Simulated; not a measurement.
Ga2O3:
```
CELL_PARAMETERS angstrom
      2.52898     1.46011     4.54131
     -2.52898     1.46011     4.54131
      0.00000    -2.92022     4.54131
ATOMIC_POSITIONS crystal
  Ga 0.85584 0.85584 0.85584
  Ga 0.14416 0.14416 0.14416
  Ga 0.64416 0.64416 0.64416
  Ga 0.35584 0.35584 0.35584
  O  0.75000 0.44690 0.05310
  O  0.25000 0.55310 0.94690
  O  0.05310 0.75000 0.44690
  O  0.94690 0.25000 0.55310
  O  0.44690 0.05310 0.75000
  O  0.55310 0.94690 0.25000
```

Relaxed with PBE. Special points in fractions of this cell's reciprocal vectors: Γ (0.000, 0.000, 0.000); T (0.500, 0.500, 0.500); H2 (0.764, 0.236, 0.500); H0 (0.500, -0.236, 0.236); L (0.500, 0.000, 0.000); S0 (0.368, -0.368, 0.000); S2 (0.632, 0.000, 0.368); F (0.500, 0.000, 0.500).

Q: List the band energies nearest the valence-band maximum at these points for DFT-PBE with PAW potentials.

A: In eV from the valence-band maximum; about four levels below and three above (degenerate sets whole), none deeper than 8.9 eV; points with the same levels are listed once.

```tsv
k	below	above
Γ	-0.32 -0.32 -0.31 -0.23 -0.23	2.40 6.32 6.57
T	-0.29 -0.29 -0.29 -0.29	5.49 5.49 7.49 7.49
H2	-0.55 -0.55 -0.33 -0.33	6.31 6.31 6.86 6.86
L	-0.93 -0.93 -0.15 -0.15	6.02 6.02 6.38 6.38
S0	-0.59 -0.49 -0.47 -0.17	6.10 6.24 6.80
F	-0.82 -0.69 -0.25 -0.15	6.13 6.36 7.25
```

Space group R-3c (corundum). The cell was relaxed with PBE under the symmetry of its start. Scalar-relativistic: spin–orbit coupling is off unless named, which matters more the heavier the elements.

Potentials: the earlier of the program's two PAW sets.
